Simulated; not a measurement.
The cell whose phonons are given is a generated cell of Ru: the first start was made by placing the elements on the sites of a structure type, and the end was not matched to a known phase here, so it may be hypothetical. Known forms of Ru include space group No. 194.

Phonons of a relaxed structure of Ru by density-functional perturbation theory (low response-accuracy setting, no LO–TO term) at Γ and zone-boundary points with q components 0 or ½ of the primitive reciprocal vectors. Calculation: r2SCAN (plane waves to 500 eV, PAW, scalar-relativistic). Γ-centred k-mesh 22×22×22, Fermi–Dirac smearing 0.05 eV. The values are rounded to 5 cm⁻¹; in metals and narrow-gap cells they move by 10 % and more with mesh and smearing.

```
Ru
1.0
   -1.51635     1.51635     1.51635
    1.51635    -1.51635     1.51635
    1.51635     1.51635    -1.51635
Ru
1
Direct
  0.00000   0.00000   0.00000
```

Space group Im-3m (No. 229), bcc (W type).

Are there soft modes? Where, and how strong?

It is dynamically unstable: imaginary modes at N (½, 0, 0) (260i cm⁻¹).

Give the phonon wavenumbers.


| q | wavenumbers (cm⁻¹; i marks imaginary) |
|---|---|
| Γ | 0 (×3) |
| N (½, 0, 0) | 260i, 95, 205 |
| H (½, ½, ½) | 150 (×3) |

The atoms are displaced along the most unstable mode at N (½, 0, 0) (largest move 0.15 Å) and cell and atoms are relaxed. What results?

The pattern moves Ru by 1.00 (largest amplitude of each element, relative to the largest of all) and lowers the symmetry to Cmcm (No. 63) in a cell of 2 atoms. On relaxation it does not go back: it reaches P6₃/mmc (No. 194), hcp (Mg type), 0.65 eV/atom below the parent; volume -3.1 %.

Ru is modelled in the hexagonal space group P6₃/mmc (No. 194), the hcp (Mg type) structure, Pearson symbol hP2. Lattice parameters: a = 2.7058 Å, b = 2.7058 Å, c = 4.2623 Å, α = 90.00°, β = 90.00°, γ = 120.00°. Ru on 2c is surrounded by 12 Ru at 2.642–2.706 Å (anticuboctahedral). (Neighbours: up to the widest gap in distance over summed covalent radii, below 1.35, at either atom.)

No spin polarisation in the result.
